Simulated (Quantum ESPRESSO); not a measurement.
K$_{2}$CO$_{3}$ (P6₃/mmc) under strain

```
K2CO3
1.0
    5.74213     0.00000     0.00000
   -2.87106     4.97283     0.00000
    0.00000     0.00000     6.81586
K C O
4 2 6
Direct
  0.66667   0.33333   0.75000
  0.33333   0.66667   0.25000
  0.00000   0.00000   0.50000
  0.00000   0.00000   0.00000
  0.33333   0.66667   0.75000
  0.66667   0.33333   0.25000
  0.59420   0.79710   0.75000
  0.40580   0.20290   0.25000
  0.79710   0.59420   0.25000
  0.20290   0.40580   0.75000
  0.20290   0.79710   0.75000
  0.79710   0.20290   0.25000
```
The cell was made here from a computed Materials Project entry: atoms relaxed in the unchanged cell (PBE without dispersion, pw.x of a modified build of Quantum ESPRESSO, symmetry kept). The parent is K2CO3 in P6₃/mmc; whether this form has been observed was not checked. Stability against distortions was not tested.

The last row's change in full: strained by +2 % along the unique axis and by -1 % across it, atoms relaxed (PBE, pw.x of Quantum ESPRESSO); the other rows go along the same path.

Method: field gradients by a PBE PAW density (pw.x of Quantum ESPRESSO, JTH datasets) with the all-electron reconstruction of Petrilli and co-workers, 22.5 Ha, k-mesh 5×5×4 through Γ. Values are those of the named site's first atom. Cores are frozen. Against all-electron runs on small test molecules, this scheme's |Vzz| missed by +10 % on K, +9 % on C, −2 to +6 % on O. Where η passes 0.9 the sign of Vzz means little. The structure is static (0 K, no zero-point motion).

| axial strain (%) | Vzz K1 (a.u.) | Vzz K2 (a.u.) |
|---|---|---|
| -2 | 0.408 | 0.012 |
| 0 | 0.454 | -0.051 |
| +2 | 0.502 | -0.113 |

As single numbers, gradients under 0.02 a.u. lie near what cutoff and mesh leave (some 0.003 a.u. in our sweeps); these rows share cutoff and mesh counts, so their differences are steadier.
